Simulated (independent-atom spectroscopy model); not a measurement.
## X-ray reflectivity of WSe₂ / In₂O₃ / Si

Model calculation of the specular X-ray reflectivity by Parratt recursion with Névot-Croce roughness and Henke factors; no beam divergence or background; θ is the grazing angle of incidence, not 2θ. Photon energy 8047.8 eV; layers from the top.

```
layer  density (g/cm³)  thickness (nm)  roughness of its top (nm)
 WSe₂             8.41            9.71                       0.66
In₂O₃             6.76            2.12                       0.23
   Si             2.33       substrate                       0.66
```

| θ (°) | log₁₀ R |
| --- | --- |
| 0.1 | -0.02 |
| 0.15 | -0.02 |
| 0.2 | -0.04 |
| 0.25 | -0.06 |
| 0.3 | -0.11 |
| 0.35 | -0.21 |
| 0.4 | -0.42 |
| 0.45 | -0.85 |
| 0.5 | -1.66 |
| 0.55 | -2.32 |
| 0.6 | -1.89 |
| 0.65 | -1.81 |
| 0.7 | -1.96 |
| 0.75 | -2.28 |
| 0.8 | -2.80 |
| 0.85 | -3.31 |
| 0.9 | -3.11 |
| 0.95 | -2.92 |
| 1 | -2.92 |
| 1.05 | -3.09 |
| 1.1 | -3.40 |
| 1.15 | -3.84 |
| 1.2 | -4.03 |
| 1.25 | -3.85 |
| 1.3 | -3.75 |
| 1.35 | -3.80 |
| 1.4 | -4.00 |
| 1.45 | -4.38 |
| 1.5 | -4.90 |
| 1.55 | -4.87 |
| 1.6 | -4.56 |
| 1.65 | -4.43 |
| 1.7 | -4.47 |
| 1.75 | -4.66 |
| 1.8 | -5.04 |
| 1.85 | -5.84 |
| 1.9 | -6.39 |
| 1.95 | -5.49 |
| 2 | -5.20 |
| 2.05 | -5.13 |
| 2.1 | -5.22 |
| 2.15 | -5.45 |
| 2.2 | -5.86 |
| 2.25 | -6.66 |
| 2.3 | -7.08 |
| 2.35 | -6.32 |
| 2.4 | -6.05 |
| 2.45 | -5.99 |
| 2.5 | -6.05 |
| 2.55 | -6.23 |

The reflectivity stays below one half from 0.4° on. Away from its ends the grid shows 6 minima deeper than 0.02 in log₁₀ R, and log₁₀ R is -6.2 at 2.55°.
